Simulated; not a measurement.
Input:

EuMgGe:
```
EuMgGe
1.0
    7.61791     0.00000     0.00000
    0.00000     4.50633     0.00000
    0.00000     0.00000     8.48912
Eu Mg Ge
4 4 4
Cartesian
  3.67251   1.12658   6.94458
  3.94540   3.37975   1.54454
  0.13644   3.37975   2.70002
  7.48147   1.12658   5.78910
  1.09809   3.37975   7.95241
  6.51983   1.12658   0.53671
  2.71087   1.12658   3.70785
  4.90704   3.37975   4.78127
  5.90375   3.37975   7.53697
  1.71416   1.12658   0.95215
  5.52312   1.12658   3.29241
  2.09479   3.37975   5.19671
```
The run is spin-polarised.

This is the r²SCAN-relaxed structure.

Task: All from the unnamed program at the r²SCAN level (PAW), unless another level is named. Give the magnetic order.

Result: ferromagnetic.

Space group Pnma. The first step of the workflow began from a Materials Project structure, measured or hypothetical; the Crystallography Open Database copy checked does not list it. Its standing as an ambient phase is unchecked. Symmetry was held in the r²SCAN relaxation; whether a distortion lowers the energy is not shown. Magnetic state: ferromagnetic, chosen from 4 collinear starts compared on coarse meshes (ties went to the first, and starts can fall back to one state), not a proven ground state. The 4f shell is in the valence, and the state reached may lie above the lowest one. Other orbital occupations within this spin state were not tried. No Hubbard U is applied. Spin–orbit coupling is left out wherever it is not named.

Potentials: the later of the program's two PAW sets.
